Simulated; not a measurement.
An ordered 4-atom cell of Al2BiSb on the zincblende lattice (P-4m2): a one-shot G0W0 calculation in a plane-wave code (G0W0@PBE with 851 empty bands, a screening cutoff of 210 eV and a 4×4×2 mesh). Cell and atoms come from a relaxation with r2SCAN.

Input file:
```yaml
crystal:
  lattice:
    - [4.4350566655, 0.0, 0.0]
    - [0.0, 4.4350566655, 0.0]
    - [0.0, 0.0, 6.2613654796]
  atoms:
    - { symbol: Sb, position: [0.0, 0.0, 0.0] }
    - { symbol: Al, position: [0.0, 0.5, 0.7565880019] }
    - { symbol: Bi, position: [0.5, 0.5, 0.5] }
    - { symbol: Al, position: [0.5, 0.0, 0.2434119981] }
kpoints:
  mp_grid: { grid: [4, 4, 2] }
hamiltonian:
  xc: pbe
scf:
  occupations: { method: fixed }
gw:
  n_empty_bands: 851
  ecut_chi: 210
  qp_bands: [v2, c2]
  qp_kpoints: band_edges
  screening: { model: contour_deformation }
```

Run as `dft run input.yaml --threads 2 --pin off --max-ram 3686MiB --backend cpu --events-out ev --progress --plain --runs-dir out`. Wall time 26 min on 2 threads of Arm Neoverse V1 (shared host), load about 0.6 per core; peak host memory 2.5 GiB.

Output, abridged:
```
Pseudopotential: Sb, paw, valence charge 15, recommended cutoff 420 eV (normal)
Pseudopotential: Al, paw, valence charge 3, recommended cutoff 420 eV (normal)
Pseudopotential: Bi, paw, valence charge 15, recommended cutoff 420 eV (normal)
Functional definition: PBE
Crystal: 4 atoms, lattice volume = 123.159 Å³
Basis set: ecut = 420 eV, 2429 PW (Γ)
Bands: 22, of which v1, the nominal top of the filled ones, is band 18 counted from 1 (17 counted from 0)
Symmetry: 8 space group operations
Space group: P-4m2 (ITA 115)
k-points: 12 of 32
SCF iter   1: HF=-19956.109683 eV  Δρ=1.40e-3  dr2=4.13e-3
preconditioner: auto → Resta (q_TF=auto, 2.223 Å⁻¹)  ε∞=4.3  [insulator: Δε(μ)=0.506 eV  ℏωp=13.4 eV]
SCF iter   2: HF=-19956.108109 eV  Δρ=8.68e-4  dr2=1.87e-3
SCF iter   3: HF=-19956.108259 eV  Δρ=5.53e-4  dr2=3.43e-4
SCF iter   4: HF=-19956.108121 eV  Δρ=2.33e-4  dr2=7.88e-5
SCF iter   5: HF=-19956.108138 eV  Δρ=9.47e-5  dr2=9.37e-6
SCF iter   6: HF=-19956.108137 eV  Δρ=3.07e-5  dr2=9.11e-7
SCF iter   7: HF=-19956.108137 eV  Δρ=8.51e-6  dr2=6.89e-8
SCF 1 converged in 7 iterations: F = -19956.108137 eV  dr2 = 6.89e-8
Free energy (F): -19956.108137 eV
Fermi energy:    6.288454 eV
--- G₀W₀: contour deformation, 8 samples at zero and on the imaginary axis and 1 off it, 32 q-points, 851 empty bands' worth ---
    ik  band        ε_KS         Σx   Σc(E_QP)       V_xc       Z   E_QP_lin       E_QP  E_QP is
     0    17      6.2885   -14.5324     0.8198   -13.1381  0.7419     5.6966     5.7141  root
     0    18      6.2885   -14.5324     0.8198   -13.1381  0.7419     5.6966     5.7141  root
     0    19      6.7970   -10.2210    -3.7872   -13.9554  0.7462     6.7443     6.7442  root
     0    20      7.4022    -5.4157    -3.7806    -8.9782  0.7502     7.1857     7.1841  root
     1    17      5.0967   -13.9119     1.2694   -12.0581  0.7277     4.4923     4.5122  root
     1    18      5.0967   -13.9119     1.2694   -12.0581  0.7277     4.4923     4.5122  root
     1    19      7.7470    -6.2527    -3.7807    -9.8894  0.7434     7.6037     7.6030  root
     1    20      8.0209    -6.0456    -3.8222    -9.6976  0.7434     7.8518     7.8507  root
     2    17      5.1590   -13.6029     1.0511   -11.9977  0.7305     4.5876     4.6048  root
     2    18      6.0843   -14.5299     0.9079   -13.0461  0.7394     5.4904     5.5083  root
     2    19      7.8319    -5.9168    -3.8463    -9.5835  0.7461     7.6534     7.6522  root
     2    20      8.3029    -8.7723    -4.0157   -12.7169  0.7357     8.2320     8.2318  root
     5    17      5.3927   -14.2453     1.0736   -12.5948  0.7333     4.7976     4.8158  root
     5    18      5.5953   -14.3128     1.0912   -12.6370  0.7346     4.9919     5.0108  root
     5    19      6.9797    -8.1750    -3.5888   -11.6180  0.7465     6.8347     6.8340  root
     5    20      7.3288    -7.9034    -3.7700   -11.5932  0.7453     7.2488     7.2485  root
     7    17      5.2512   -14.1197     1.1088   -12.4357  0.7313     4.6575     4.6760  root
     7    18      5.3502   -14.1220     1.0778   -12.4707  0.7315     4.7583     4.7767  root
     7    19      8.4093    -7.1985    -4.0348   -11.1216  0.7378     8.2981     8.2976  root
     7    20      8.6708    -6.7928    -4.0801   -10.7658  0.7384     8.5642     8.5638  root
    10    17      4.1149   -13.9478     1.6709   -11.6843  0.7120     3.5004     3.5223  root
    10    18      4.2252   -13.9257     1.5962   -11.7323  0.7162     3.6059     3.6281  root
    10    19      7.1569    -5.5380    -3.6392    -8.9297  0.7511     6.9114     6.9094  root
    10    20      7.6410    -5.3314    -3.7617    -8.8566  0.7516     7.4063     7.4044  root
```

The points are ik 0 = (0, 0, 0) (Γ), ik 1 = (0, 0, -1/2), ik 2 = (0, 1/4, 0), ik 5 = (0, -1/2, -1/2), ik 7 = (1/4, 1/4, -1/2), ik 10 = (-1/2, -1/2, 0); band 18 is the last filled one.

G0W0 moves the gap on the mesh from 0.51 eV (PBE) to 1.03 eV (direct at Γ). Renormalisation factors Z lie between 0.71 and 0.75. G0W0 values are finite-basis, finite-mesh values.

Spin-unpolarised throughout. Whether this structure exists isn't addressed.

Spin-orbit coupling is left out; in compounds of Pb, Bi, Tl or Hg it can lower a gap by up to about 1 eV, split its edges or invert the bands.

For so narrow a gap this mesh doesn't settle the screening, and the bands and cutoff are finite.
